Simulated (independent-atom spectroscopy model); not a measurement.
## Microprobe k-ratios of BaSm₂O₄

Material: BaSm₂O₄, density 7.142 g/cm³ (from a DFT-relaxed cell). Simulated microprobe data: single-scattering Monte Carlo (8000 tracks, Dirac elastic cross sections, Joy-Luo stopping), k-ratios against notional pure-element standards, absorption on the way out, no fluorescence or Coster-Kronig feeding. H to Be give no line. Absorption of lines under 1 keV comes from tables that are poor there, so their k-ratios are uncertain by tens of per cent; lines near an edge of the matrix are ill-defined too.

Beam 20 keV at normal incidence, take-off angle 40°.

```
 line  mass share (%)  k-ratio  k / mass fraction  escaping fraction  mean depth (nm)
Ba Lα            27.4    0.252               0.92               0.87              350
Sm Lα            59.9    0.544               0.91               0.88              330
 O Kα            12.7   0.0753               0.59               0.23              430
```

Run: 0.81 s of CPU time on 1 thread of Intel(R) Xeon(R) Processor @ 2.60GHz (shared host), peak memory 0.87 GiB. The time includes the standards where they had not yet been cached.
